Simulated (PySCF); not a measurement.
A molecule has these computed properties:

```
Quantity                                                                                                Value
-------------------------------------------------------------------------------------------------  ----------
orbital gap (B3LYP/def2-TZVPD, PySCF; gas phase, geometry r2SCAN-D4/def2-TZVP)                        6.45 eV
highest occupied level (r2SCAN/def2-TZVPD, PySCF; gas phase, geometry B3LYP-D3(BJ)/def2-TZVP)       -14.18 eV
mean static polarisability (r2SCAN/def2-TZVPD, PySCF; gas phase, geometry B3LYP-D3(BJ)/def2-TZVP)  31.3 bohr³
mean static polarisability (ωB97X/def2-TZVPD, PySCF; gas phase, geometry B3LYP-D3(BJ)/def2-TZVP)   30.8 bohr³
orbital gap (PBE/def2-TZVPD, PySCF; gas phase, geometry r2SCAN-D4/def2-TZVP)                          4.75 eV
highest occupied level (ωB97X/def2-TZVPD, PySCF; gas phase, geometry B3LYP-D3(BJ)/def2-TZVP)        -17.86 eV
mean static polarisability (PBE/def2-TZVPD, PySCF; gas phase, geometry r2SCAN-D4/def2-TZVP)        31.6 bohr³
highest occupied level (B3LYP/def2-TZVPD, PySCF; gas phase, geometry r2SCAN-D4/def2-TZVP)           -15.16 eV
highest occupied level (PBE/def2-TZVPD, PySCF; gas phase, geometry r2SCAN-D4/def2-TZVP)             -13.92 eV
```

**Question.** Which substance is it?
(A) CH4Sn (SMILES [CH3][SnH])
(B) BrSn+ (SMILES [Br][Sn+])
(C) Cl3Sn+ (SMILES [Cl][Sn+]([Cl])[Cl])
(D) HOSn+ (SMILES [OH+]=[Sn])

**Answer.** D, HOSn+ (SMILES [OH+]=[Sn]). The others differ: Cl3Sn+ (SMILES [Cl][Sn+]([Cl])[Cl]) has mean static polarisability 76.5 bohr³ (PBE/def2-TZVPD, PySCF; gas phase, geometry PBE0-D3(BJ)/def2-SVP) and orbital gap 3.20 eV (PBE/def2-TZVPD, PySCF; gas phase, geometry PBE0-D3(BJ)/def2-SVP); CH4Sn (SMILES [CH3][SnH]) has highest occupied level -5.29 eV (PBE/def2-TZVPD, PySCF) and orbital gap 1.90 eV (PBE/def2-TZVPD, PySCF); BrSn+ (SMILES [Br][Sn+]) has mean static polarisability 50.2 bohr³ (PBE/def2-TZVPD, PySCF; gas phase, geometry B3LYP-D3(BJ)/def2-TZVP) and orbital gap 3.62 eV (PBE/def2-TZVPD, PySCF; gas phase, geometry B3LYP-D3(BJ)/def2-TZVP).
